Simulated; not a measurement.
Calculated with an electronic-structure code: SrBeTe₂F, settings compared

The input file (plane waves):

```yaml
crystal:
  lattice:
    - [4.041877, 0.0, 0.0]
    - [0.0, 4.041877, 0.0]
    - [0.0, 0.0, 13.688279]
  atoms:
    - { symbol: Sr, position: [0.25, 0.25, 0.1025] }
    - { symbol: Sr, position: [0.75, 0.75, 0.8975] }
    - { symbol: F, position: [0.75, 0.25, 0.0] }
    - { symbol: F, position: [0.25, 0.75, 0.0] }
    - { symbol: Be, position: [0.25, 0.25, 0.6286] }
    - { symbol: Be, position: [0.75, 0.75, 0.3714] }
    - { symbol: Te, position: [0.25, 0.25, 0.379] }
    - { symbol: Te, position: [0.75, 0.75, 0.621] }
    - { symbol: Te, position: [0.25, 0.25, 0.811] }
    - { symbol: Te, position: [0.75, 0.75, 0.189] }
  symmetry: { tolerance: 0.0003 }
kpoints:
  mp_grid: { grid: [5, 5, 2], shift: [0, 0, 0] }
magnetization:
  spin_polarized: false
scf:
  occupations: { method: cold, width: 0.0566 }
hamiltonian:
  pseudopotentials: { kind: paw }
  xc: pbe
basis:
  ecutwfc: 420
output:
  forces: true
  stress: true
  eigenvalues: true
```

The command:

```bash
dft run input.yaml --threads 1 --pin off --max-ram 2560MiB --backend cpu --events-out ev --progress --plain --runs-dir out
```

Origin of the cell: a known structure type with other elements, at an estimated volume, so it need not be a known compound.

Output of this run (shortened):

```
SCF iter   1: F=—  HF=-36816.723003 eV  Δρ=2.73e-3  dr2=2.95e-2  defer=26
SCF iter   2: F=—  HF=-36816.721365 eV  S|Δr|=    0.00e0  Δρ=1.39e-3  dr2=4.75e-3  defer=39
SCF iter   3: F=—  HF=-36816.721330 eV  S|Δr|=    0.00e0  Δρ=5.79e-4  dr2=1.11e-3  defer=39
SCF iter   4: F=—  HF=-36816.721302 eV  S|Δr|=    0.00e0  Δρ=2.39e-4  dr2=4.78e-4  defer=39
SCF iter   5: F=—  HF=-36816.721319 eV  S|Δr|=    0.00e0  Δρ=1.60e-4  dr2=2.24e-4  defer=39
SCF iter   6: F=—  HF=-36816.721295 eV  S|Δr|=    0.00e0  Δρ=5.45e-5  dr2=5.75e-5  defer=39
SCF iter   7: F=—  HF=-36816.721586 eV  S|Δr|=    0.00e0  Δρ=1.86e-5  dr2=5.74e-6  defer=39
SCF iter   8: F=—  HF=-36816.721585 eV  S|Δr|=    0.00e0  Δρ=9.89e-6  dr2=5.43e-7  defer=39
SCF iter   9: F=-36816.721585 eV  HF=-36816.721585 eV  S|Δr|=    0.00e0  Δρ=3.64e-6  dr2=4.78e-8
SCF 1 converged in 9 iterations: F = -36816.721585 eV  dr2 = 4.78e-8
SCF converged after 9 iterations
Stability not checked: this state was not tested for a lower state beside it, because cold or Methfessel-Paxton smearing, or corrected tetrahedra, fill the levels in a way that the test cannot read (fill_not_monotonic; […]
Free energy (F): -36816.721585 eV
Harris-Foulkes:  -36816.721585 eV  (|F-HF|=3.52e-8)
Internal energy: -36816.718269 eV  (E = F + TS)
E sigma→0 (E₀):  -36816.720480 eV
Entropy (-TS):   -0.003316 eV (-0.332 meV/atom)
Fermi energy:    8.281630 eV
--- Per-component energies (eV) ---
  E_band       = -1202.276665
  E_kinetic    = 1668.591451
  E_local      = -9059.313366  (includes V_loc(G=0)·N_el)
  E_nonlocal   = -679.948157
  E_hartree    = 4797.494525
  E_xc         = -1043.921889
  E_vxc        = -988.495837  (∫ρ·V_xc dr)
  E_paw        = -24559.693657  (= ΣΔE_a)
  E_vpaw       = -1738.088764  (= ΣTr[D̂ρ^β])
  E_aug_tail   = 0.003399  (compensation charges beyond the density's cutoff)
  E_ewald      = -7939.930576
  E_smearing   = -0.003316  (= −TS)
  Σ components = -36816.721585   (vs F -36816.721585, Δ=0.00e0)
--- Forces (eV/Å), atoms counted from 1 ---
  atom   1  Sr     0.000000     0.000000    -0.911940
  atom   2  Sr     0.000000     0.000000     0.911940
[… 3 lines left out …]
  atom   6  Be     0.000000     0.000000    -0.421118
  atom   7  Te     0.000000     0.000000     0.864639
  atom   8  Te     0.000000     0.000000    -0.864639
  atom   9  Te     0.000000     0.000000    -2.488200
  atom  10  Te     0.000000     0.000000     2.488200
  max |Σ_I F_I| component: 0.0 eV/Å
--- Stress (GPa, compression-positive) ---
        4.105085       0.000000       0.000000
        0.000000       4.105085       0.000000
        0.000000       0.000000       1.927339
  P = ⅓ Tr σ = 3.3792 GPa (33.792 kbar)
```

The same input was run again with these changes:

1. `hamiltonian.xc` pbe → rpbe
2. `kpoints.mp_grid.grid` [5, 5, 2] → [3, 3, 1]; `basis.xc_grid` default → 2
3. `kpoints.mp_grid.grid` [5, 5, 2] → [2, 2, 1]
4. `basis.ecutrho_ratio` default → 2; `scf.max_iter` default → 100

```tsv
run	end	SCF iterations	P (GPa)	max force component (eV/Å)	moment (μB)	ΔE(σ→0) (meV/atom)
base	converged	9	3.38	2.488	–	0
1	converged	10	5.41	2.592	–	–
2	converged	9	3.53	2.479	–	43.04
3	converged	11	5.21	2.239	–	201.82
4	converged	9	3.47	2.489	–	-0.54
```

Energies are compared only where functional, datasets, charge and starting cell are the same.

Not properties of the system: run 2 (too coarse or loose: `kpoints.mp_grid.grid` = [3, 3, 1]), run 3 (too coarse or loose: `kpoints.mp_grid.grid` = [2, 2, 1]).

Caveats of the base run: no spin, though holes on the anions or broken bonds may carry moments; no spin-orbit coupling, though heavy elements are present; the k mesh is coarse if the cell is a metal.

Run 1: forces of this functional can be a tenth off on datasets made under PBE.
Run 4: the cutoff lies below the datasets' advice.

The base run ran for 3.4 s on 1 thread of AMD EPYC 9R45 (Zen 5), on a shared host, peak memory 0.54 GiB, from the program's own first density.
